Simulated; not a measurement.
A run. Input:

Input:
```yaml
crystal:
  lattice:
    - [0.0, 3.4629694909, 3.4629694909]
    - [3.4629694909, 0.0, 3.4629694909]
    - [3.4629694909, 3.4629694909, 0.0]
  atoms:
    - { symbol: Rb, position: [0.0, 0.0, 0.0] }
    - { symbol: Br, position: [0.5, 0.5, 0.5] }
kpoints:
  mp_grid: { grid: [7, 7, 7] }
  band_path:
    path:
      - [[0.0, 0.0, 0.0], [0.5, 0.0, 0.5], [0.625, 0.25, 0.625]]  # Γ-X-U
      - [[0.375, 0.375, 0.75], [0.0, 0.0, 0.0], [0.5, 0.5, 0.5], [0.5, 0.25, 0.75], [0.5, 0.0, 0.5]]  # K-Γ-L-W-X
      - [VBM, CBM]
    npoints: 18
hamiltonian:
  xc: r2scan
  pseudopotentials: { kind: paw }
scf:
  n_extra_bands: 8
  convergence: { dr2_threshold: 0.0000000001 }
  occupations: { method: fixed }
checkpoint: { write: static.run }
output:
  forces: true
  stress: true
  eigenvalues: true
  cutoff_correction: 700 eV
  dos:
    e_range: [-15.0, 12.0]
    de: 0.05
    nscf_kmesh: { grid: [11, 11, 11] }
    projected: { site_lists: { cell: [Br, Rb] } }
```

Output (shortened):

```
Pseudopotential: Rb, paw, valence charge 9
Pseudopotential: Br, paw, valence charge 7
Functional definition: r2SCAN
Crystal: 2 atoms, lattice volume = 83.057 Å³
Basis set: ecut = 500 eV, 2085 PW (Γ), exchange–correlation on 144×144×144 points (64 copies of the dense FFT grid, shifted against one another)
Bands: 16, of which v1, the nominal top of the filled ones, is band 8 counted from 1 (7 counted from 0)
Symmetry: 48 space group operations
Space group: Fm-3m (ITA 225), of the structure as read, at distance tolerance 4.4e-5 Å
k-points: 20 of 343
SCF iter   1: F=—  HF=-6074.816194 eV  |F-HF|=—  |Δ(HF+E_count)|=         —  Δρ=2.47e-3  dr2=2.36e-3  dr2_τ=2.66e-3  ethr=1.77e-3  ⟨swp⟩=6.8  Hψ=1710  notcnv=0  defer=117
preconditioner: auto → none
SCF iter   2: F=—  HF=-6074.832728 eV  |F-HF|=—  |Δ(HF+E_count)|=   1.65e-2  Δρ=1.37e-3  dr2=4.55e-4  dr2_τ=8.99e-5  ethr=1.47e-5  ⟨swp⟩=3.0  Hψ=731  notcnv=0  defer=118
SCF iter   3: F=—  HF=-6074.832997 eV  |F-HF|=—  |Δ(HF+E_count)|=   2.70e-4  Δρ=2.68e-4  dr2=4.10e-5  dr2_τ=1.33e-5  ethr=2.84e-6  ⟨swp⟩=2.5  Hψ=455  notcnv=0  defer=118
SCF iter   4: F=—  HF=-6074.833007 eV  |F-HF|=—  |Δ(HF+E_count)|=   9.66e-6  Δρ=2.23e-5  dr2=5.55e-7  dr2_τ=5.20e-8  ethr=2.56e-7  ⟨swp⟩=2.0  Hψ=381  notcnv=0  defer=116
SCF iter   5: F=—  HF=-6074.833008 eV  |F-HF|=—  |Δ(HF+E_count)|=   1.55e-6  Δρ=7.74e-6  dr2=2.54e-8  dr2_τ=1.98e-8  ethr=3.47e-9  ⟨swp⟩=2.1  Hψ=441  notcnv=0  defer=67
SCF iter   6: F=—  HF=-6074.833009 eV  |F-HF|=—  |Δ(HF+E_count)|=   4.21e-8  Δρ=2.32e-6  dr2=2.07e-9  dr2_τ=1.81e-9  ethr=1.59e-10  ⟨swp⟩=2.0  Hψ=440  notcnv=0  defer=67
SCF iter   7: F=-6074.833009 eV  HF=-6074.833009 eV  |F-HF|=4.55e-12  |Δ(HF+E_count)|=   2.79e-9  Δρ=4.77e-7  dr2=8.30e-11  dr2_τ=4.36e-12  ethr=1.00e-12  ⟨swp⟩=11.6  Hψ=2585  notcnv=0
SCF 1 converged in 7 iterations: F = -6074.833009 eV  dr2 = 8.30e-11
NSCF: frozen V_eff on 16 k-points
NSCF: frozen V_eff on 14 k-points
NSCF: frozen V_eff on 3 k-points
NSCF: frozen V_eff on 2 k-points
NSCF: frozen V_eff on 2 k-points
NSCF: frozen V_eff on 2 k-points
NSCF: frozen V_eff on 129 k-points
NSCF: frozen V_eff on 56 k-points
SCF converged after 7 iterations
Free energy (F): -6074.833009 eV
Harris-Foulkes:  -6074.833009 eV  (|F-HF|=4.55e-12)
Internal energy: -6074.833009 eV  (E = F + TS)
E sigma→0 (E₀):  -6074.833009 eV
Estimated correction to a cutoff of 700 eV: -0.003299 eV
Fermi energy:    0.608537 eV
--- Per-component energies (eV) ---
  E_band       = -120.875640
  E_kinetic    = 328.054825
  E_local      = -811.494217  (includes V_loc(G=0)·N_el)
  E_nonlocal   = 241.925409
  E_hartree    = 210.825841
  E_xc         = -376.593115
  E_vxc        = -267.206057  (∫ρ·V_xc dr)
  E_paw        = -4904.908614  (= ΣΔE_a)
  E_vpaw       = -48.070457  (= ΣTr[D̂ρ^β])
  E_aug_tail   = -0.000001  (compensation charges beyond the density's cutoff)
  E_vtau       = 14.263320  (kinetic-family band-sum trace: ∫τ·v_τ [+ j·A + Jᵃ·Aᵃ] dr)
  E_ewald      = -762.338016
  E_core_change = -0.305121  (= ΣΔE_core)
  E_smearing   =  0.000000  (= −TS)
  E_closure    = 0.000000  (closes the sum)
  Σ components = -6074.833009   (vs F -6074.833009, Δ=0.00e0)
  [band-id]    e_kinetic+e_local+e_nonlocal+2·e_hartree+e_vxc+e_vpaw+e_augmentation_tail+e_vtau = -120.875496   (vs E_band -120.875640, Δ=1.44e-4)
--- Forces (eV/Å), atoms counted from 1 ---
  atom   1  Rb     0.00000000     0.00000000     0.00000000
  atom   2  Br     0.00000000     0.00000000     0.00000000
  max |Σ_I F_I| component: 0.0 eV/Å
--- Stress (GPa, compression-positive) ---
       -0.000029       0.000000       0.000000
        0.000000      -0.000029       0.000000
        0.000000       0.000000      -0.000029
  P = ⅓ Tr σ =  0.0000 GPa ( 0.000 kbar)
--- Band table (eV; the first three rows and the last of 20) ---
  k-point 0: bands = ["-24.6488", "-11.9590", "-8.1577", "-8.1577", "-8.1577", "0.6085", "0.6085", "0.6085", "5.4968", "8.4832", "8.4832", "8.4832", "9.5287", "9.5287", "11.8402", "17.0232"]
  k-point 1: bands = ["-24.6472", "-11.9658", "-8.1588", "-8.1588", "-8.1490", "0.3974", "0.5446", "0.5446", "5.9591", "8.3208", "8.7272", "8.7272", "9.8225", "9.8225", "12.6398", "15.2253"]
  k-point 2: bands = ["-24.6438", "-11.9810", "-8.1614", "-8.1614", "-8.1295", "-0.0017", "0.4075", "0.4075", "6.9846", "8.2863", "9.4224", "9.4224", "10.6022", "10.6022", "13.2821", "14.2494"]
  k-point 19: bands = ["-24.6384", "-11.9369", "-8.2750", "-8.2400", "-8.1448", "0.1100", "0.2421", "0.3100", "7.8548", "8.5337", "9.6621", "9.9813", "11.6292", "11.9233", "12.6839", "12.9746"]
```

Cost: around 11 core-seconds (rough) on shared cores.

The cell was relaxed with r²SCAN under the symmetry of its start; phonons on a q-mesh show no instability. Spin–orbit coupling is left out wherever it is not named.

Potentials: the later of the program's two PAW sets.

The program is a plane-wave DFT code.
